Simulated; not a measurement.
ZnGeN$_{2}$:
```yaml
crystal:
  lattice:
    - [5.44671, 0.00000, 0.00000]
    - [0.00000, 6.42482, 0.00000]
    - [0.00000, 0.00000, 5.18752]
  atoms:
    - { symbol: Zn, position: [0.58367, 0.87545, 0.99941] }
    - { symbol: Zn, position: [0.41633, 0.12455, 0.49941] }
    - { symbol: Zn, position: [0.91633, 0.37545, 0.49941] }
    - { symbol: Zn, position: [0.08367, 0.62455, 0.99941] }
    - { symbol: Ge, position: [0.07666, 0.12543, 0.00025] }
    - { symbol: Ge, position: [0.92334, 0.87457, 0.50025] }
    - { symbol: Ge, position: [0.42334, 0.62543, 0.50025] }
    - { symbol: Ge, position: [0.57666, 0.37457, 0.00025] }
    - { symbol: N, position: [0.59786, 0.85968, 0.39238] }
    - { symbol: N, position: [0.40214, 0.14032, 0.89238] }
    - { symbol: N, position: [0.90214, 0.35968, 0.89238] }
    - { symbol: N, position: [0.09786, 0.64032, 0.39238] }
    - { symbol: N, position: [0.56608, 0.38994, 0.35896] }
    - { symbol: N, position: [0.43392, 0.61006, 0.85896] }
    - { symbol: N, position: [0.93392, 0.88994, 0.85896] }
    - { symbol: N, position: [0.06608, 0.11006, 0.35896] }
```

Relaxed with r²SCAN. Special points in fractions of this cell's reciprocal vectors: Γ (0.000, 0.000, 0.000); X (0.500, 0.000, 0.000); S (0.500, 0.500, 0.000); Y (0.000, 0.500, 0.000); Z (0.000, 0.000, 0.500); U (0.500, 0.000, 0.500); R (0.500, 0.500, 0.500); T (0.000, 0.500, 0.500).

Question: List the band energies nearest the valence-band maximum at these points for the unnamed program at the r²SCAN level (PAW).

Answer: In eV from the valence-band maximum; about four levels below and three above (degenerate sets whole), none deeper than 8.9 eV; points with the same levels are listed once.

```csv
k,below,above
Γ,-0.54 -0.09 -0.06 0.00,2.30 4.83 5.57
X,-0.56 -0.56 -0.29 -0.29,4.64 4.64 5.35 5.35
S,-0.76 -0.76 -0.73 -0.73,5.36 5.36 5.76 5.76
Y,-0.64 -0.64 -0.42 -0.42,4.38 4.38 5.69 5.69
Z,-0.45 -0.45 -0.38 -0.38,4.54 4.54 4.86 4.86
U,-0.77 -0.77 -0.77 -0.77,4.84 4.84 4.84 4.84
R,-0.98 -0.98 -0.82 -0.82,5.41 5.41 5.70 5.70
T,-0.95 -0.95 -0.52 -0.52,5.42 5.42 5.84 5.84
```

Space group Pna2_1. Symmetry was held in the r²SCAN relaxation. Scalar-relativistic: spin–orbit coupling is off unless named, which matters more the heavier the elements.

Potentials: the later of the program's two PAW sets.
